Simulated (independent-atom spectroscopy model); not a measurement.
Simulated ion backscattering from a thin film (Rutherford cross sections with L'Ecuyer screening, mean atomic weights, no energy loss or resonances); ideal resolution, and atoms about as light as the ion give no peak. Conditions: 2 MeV ⁴He ions, scattering angle 150°.

Problem. Which composition gives this spectrum?

| energy (keV) | relative intensity |
| --- | --- |
| 547 | 0.74 |
| 1550 | 7.8 |
| 1836 | 100.0 |

In this model the signal per atom, relative to the largest, is 0.00590 for the peak at 547, 0.156 for the peak at 1550, 1.00 for the peak at 1836.

A. Lu₄Ni₂C₅
B. Lu₄Ni₁₃C₄
C. Lu₂Ni₂C₅
D. LuNiC₂

Solution. A. Assignments: 547 C, 1550 Ni, 1836 Lu. Intensity over signal per atom gives C 0.74/0.00590 ≈ 120, Ni 7.8/0.156 ≈ 50, Lu 100.0/1.00 ≈ 100, in the ratio 5 : 2 : 4.
